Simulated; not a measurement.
Input file for the program:

Input:
```yaml
crystal:
  lattice:
    - [0.0, 3.4939740013, 3.4939740013]
    - [3.4939740013, 0.0, 3.4939740013]
    - [3.4939740013, 3.4939740013, 0.0]
  atoms:
    - { symbol: Mg, position: [0.0, 0.0, 0.0] }
    - { symbol: In, position: [0.75, 0.75, 0.75] }
    - { symbol: Cu, position: [0.3747112121, 0.3747112121, 0.3747112121] }
    - { symbol: Cu, position: [0.3747112121, 0.3747112121, 0.8758663638] }
    - { symbol: Cu, position: [0.3747112121, 0.8758663638, 0.3747112121] }
    - { symbol: Cu, position: [0.8758663638, 0.3747112121, 0.3747112121] }
kpoints:
  mp_grid: { grid: [10, 10, 10] }
  band_path:
    path:
      - [[0.0, 0.0, 0.0], [0.5, 0.0, 0.5], [0.625, 0.25, 0.625]]  # Γ-X-U
      - [[0.375, 0.375, 0.75], [0.0, 0.0, 0.0], [0.5, 0.5, 0.5], [0.5, 0.25, 0.75], [0.5, 0.0, 0.5]]  # K-Γ-L-W-X
    npoints: 18
hamiltonian:
  xc: r2scan
  pseudopotentials: { paw: { folder: ./paw }, kind: paw }
scf:
  n_extra_bands: 12
  convergence: { dr2_threshold: 0.0000000001 }
  occupations: { method: gaussian, width: 0.1 }
checkpoint: { write: metal.run }
output:
  forces: true
  stress: true
  eigenvalues: true
  cutoff_correction: 700 eV
  dos:
    e_range: [-15.0, 12.0]
    de: 0.05
    nscf_kmesh: { grid: [15, 15, 15] }
    projected: { site_lists: { cell: [Cu, In, Mg] } }
```

Output (shortened):

```
Pseudopotential: Mg, paw, valence charge 10
Pseudopotential: In, paw, valence charge 13
Pseudopotential: Cu, paw, valence charge 19
Functional definition: r2SCAN
Crystal: 6 atoms, lattice volume = 85.308 Å³
Basis set: ecut = 500 eV, 2109 PW (Γ), exchange–correlation on 160×160×160 points (64 copies of the dense FFT grid, shifted against one another)
Bands: 62, of which v1, the nominal top of the filled ones, is band 50 counted from 1 (49 counted from 0)
Symmetry: 24 space group operations
Space group: F-43m (ITA 216), of the structure as read, at distance tolerance 4.4e-5 Å
k-points: 47 of 1000 (time reversal used)
SCF iter   1: F=—  HF=-34068.110636 eV  |F-HF|=—  |Δ(HF+E_count)|=         —  Δρ=2.39e-1  dr2=3.26e1  dr2_τ=3.66e-2  ethr=3.10e-3  ⟨swp⟩=6.1  Hψ=10678  notcnv=0  defer=14
preconditioner: auto → Kerker (q_TF=auto, 2.797 Å⁻¹)
SCF iter   2: F=—  HF=-34066.573405 eV  |F-HF|=—  |Δ(HF+E_count)|=    1.54e0  Δρ=1.27e-1  dr2=5.81e0  dr2_τ=3.21e-1  ethr=3.10e-3  ⟨swp⟩=4.0  Hψ=7705  notcnv=0  defer=254
SCF iter   3: F=—  HF=-34063.993297 eV  |F-HF|=—  |Δ(HF+E_count)|=    2.58e0  Δρ=4.38e-2  dr2=1.45e0  dr2_τ=3.13e-2  ethr=3.10e-3  ⟨swp⟩=2.1  Hψ=6045  notcnv=0  defer=258
SCF iter   4: F=—  HF=-34063.853067 eV  |F-HF|=—  |Δ(HF+E_count)|=   1.40e-1  Δρ=1.39e-2  dr2=1.18e-1  dr2_τ=3.87e-3  ethr=1.47e-3  ⟨swp⟩=2.0  Hψ=3693  notcnv=0  defer=256
SCF iter   5: F=—  HF=-34064.027483 eV  |F-HF|=—  |Δ(HF+E_count)|=   1.74e-1  Δρ=1.05e-2  dr2=5.43e-2  dr2_τ=2.30e-4  ethr=1.19e-4  ⟨swp⟩=2.0  Hψ=4139  notcnv=0  defer=256
SCF iter   6: F=—  HF=-34064.025617 eV  |F-HF|=—  |Δ(HF+E_count)|=   1.87e-3  Δρ=2.80e-3  dr2=7.50e-3  dr2_τ=1.02e-4  ethr=5.48e-5  ⟨swp⟩=1.0  Hψ=3355  notcnv=0  defer=256
SCF iter   7: F=—  HF=-34064.024793 eV  |F-HF|=—  |Δ(HF+E_count)|=   8.24e-4  Δρ=1.03e-3  dr2=1.30e-3  dr2_τ=2.99e-6  ethr=7.57e-6  ⟨swp⟩=1.8  Hψ=3211  notcnv=0  defer=256
SCF iter   8: F=—  HF=-34064.024573 eV  |F-HF|=—  |Δ(HF+E_count)|=   2.20e-4  Δρ=3.73e-4  dr2=1.47e-4  dr2_τ=1.22e-6  ethr=1.31e-6  ⟨swp⟩=2.1  Hψ=3579  notcnv=0  defer=256
SCF iter  14: F=-34064.024507 eV  HF=-34064.024507 eV  |F-HF|=1.46e-11  |Δ(HF+E_count)|=  1.46e-11  Δρ=1.76e-7  dr2=3.41e-11  dr2_τ=2.80e-13  ethr=1.00e-12  ⟨swp⟩=10.2  Hψ=13118  notcnv=0
SCF 1 converged in 14 iterations: F = -34064.024507 eV  dr2 = 3.41e-11
NSCF: frozen V_eff on 110 k-points
NSCF: frozen V_eff on 120 k-points
SCF converged after 14 iterations
Free energy (F): -34064.024507 eV
Harris-Foulkes:  -34064.024507 eV  (|F-HF|=1.46e-11)
Internal energy: -34064.012890 eV  (E = F + TS)
E sigma→0 (E₀):  -34064.018698 eV
Entropy (-TS):   -0.011617 eV (-1.936 meV/atom)
Estimated correction to a cutoff of 700 eV: -0.005066 eV
Fermi energy:    13.873684 eV
--- Per-component energies (eV) ---
  E_band       = -2031.069967
  E_kinetic    = 1334.118841
  E_local      = -23125.239360  (includes V_loc(G=0)·N_el)
  E_nonlocal   = 4109.291334
  E_hartree    = 9802.959088
  E_xc         = -408.103481
  E_vxc        = -498.931581  (∫ρ·V_xc dr)
  E_paw        = -11866.175060  (= ΣΔE_a)
  E_vpaw       = -3489.467792  (= ΣTr[D̂ρ^β])
  E_aug_tail   = 0.001597  (compensation charges beyond the density's cutoff)
  E_vtau       = 33.238611  (kinetic-family band-sum trace: ∫τ·v_τ [+ j·A + Jᵃ·Aᵃ] dr)
  E_ewald      = -13910.600762
  E_core_change = -0.265085  (= ΣΔE_core)
  E_smearing   = -0.011617  (= −TS)
  E_closure    =  0.000000  (closes the sum)
  Σ components = -34064.024507   (vs F -34064.024507, Δ=0.00e0)
  [band-id]    e_kinetic+e_local+e_nonlocal+2·e_hartree+e_vxc+e_vpaw+e_augmentation_tail+e_vtau = -2031.070174   (vs E_band -2031.069967, Δ=-2.08e-4)
--- Forces (eV/Å), atoms counted from 1 ---
  atom   1  Mg     0.00000000     0.00000000     0.00000000
  atom   2  In     0.00000000     0.00000000     0.00000000
  atom   3  Cu    -0.00039199    -0.00039199    -0.00039199
  atom   4  Cu     0.00039199     0.00039199    -0.00039199
  atom   5  Cu     0.00039199    -0.00039199     0.00039199
  atom   6  Cu    -0.00039199     0.00039199     0.00039199
  max |Σ_I F_I| component: 8.35e-18 eV/Å
--- Stress (GPa, compression-positive) ---
       -0.002627       0.000000       0.000000
        0.000000      -0.002627       0.000000
        0.000000       0.000000      -0.002627
  P = ⅓ Tr σ = -0.0026 GPa (-0.026 kbar)
--- Band table (eV; the first three rows and the last of 47) ---
  k-point 0: bands = ["-102.7036", "-102.6869", "-102.6869", "-102.6869", "-64.8853", "-58.5874", "-58.5484", "-58.5484", "-58.5484", "-58.5370", "-58.5370", "-58.4908", "-58.4908", "-58.4908", "-58.4514", "-58.4514", "-58.4514", "-29.9866", "-29.9866", …
  k-point 1: bands = ["-102.7033", "-102.6872", "-102.6869", "-102.6869", "-64.8853", "-58.5853", "-58.5478", "-58.5475", "-58.5475", "-58.5365", "-58.5365", "-58.4918", "-58.4918", "-58.4908", "-58.4543", "-58.4518", "-58.4518", "-29.9866", "-29.9866", …
  k-point 2: bands = ["-102.7024", "-102.6880", "-102.6869", "-102.6869", "-64.8853", "-58.5796", "-58.5455", "-58.5455", "-58.5453", "-58.5345", "-58.5345", "-58.4948", "-58.4948", "-58.4908", "-58.4624", "-58.4529", "-58.4529", "-29.9867", "-29.9866", …
  k-point 46: bands = ["-102.6955", "-102.6950", "-102.6869", "-102.6869", "-64.8853", "-58.5442", "-58.5436", "-58.5338", "-58.5337", "-58.5170", "-58.5155", "-58.5142", "-58.5124", "-58.4981", "-58.4976", "-58.4617", "-58.4617", "-29.9867", "-29.9867", …
```

Cost: around 4 core-minutes (rough) on shared cores.

The first step of the workflow began from a Materials Project structure, measured or hypothetical; the Crystallography Open Database files this formula in space group No. 216, but the cells were not matched. Its standing as an ambient phase is unchecked. The r²SCAN relaxation kept the symmetry of its start; its stability against distortions is not shown here. No spin polarisation was allowed. Scalar-relativistic: spin–orbit coupling is off unless named, which matters more the heavier the elements.

Potentials: the earlier of the program's two PAW sets. The files were generated under PBE; for other functionals the program regenerates the frozen cores, and for LDA and PBEsol the local potential too.

The program is a plane-wave DFT code.
